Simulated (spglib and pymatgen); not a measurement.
Space group R-3m, hexagonal axes (No. 166); a = b = 3.838 Å, c = 15.836 Å, α = β = 90.00°, γ = 120.00°

| atom | site | symmetry | x | y | z |
|---|---|---|---|---|---|
| Ca | 3a | -3m | 0.0000 | 0.0000 | 0.0000 |
| Si | 6c | 3m | 0.0000 | 0.0000 | 0.1968 |

### Question
Expand the sites to the full conventional cell.

### Answer
9 atoms, in fractional coordinates:

```tsv
atom	x	y	z
Ca	0.0000	0.0000	0.0000
Ca	0.3333	0.6667	0.6667
Ca	0.6667	0.3333	0.3333
Si	0.0000	0.0000	0.1968
Si	0.0000	0.0000	0.8032
Si	0.3333	0.6667	0.4699
Si	0.3333	0.6667	0.8635
Si	0.6667	0.3333	0.1365
Si	0.6667	0.3333	0.5301
```

Coordinates from mp-2700 of the Materials Project (computed, not measured). Worked out with spglib and pymatgen to 0.01 Å.
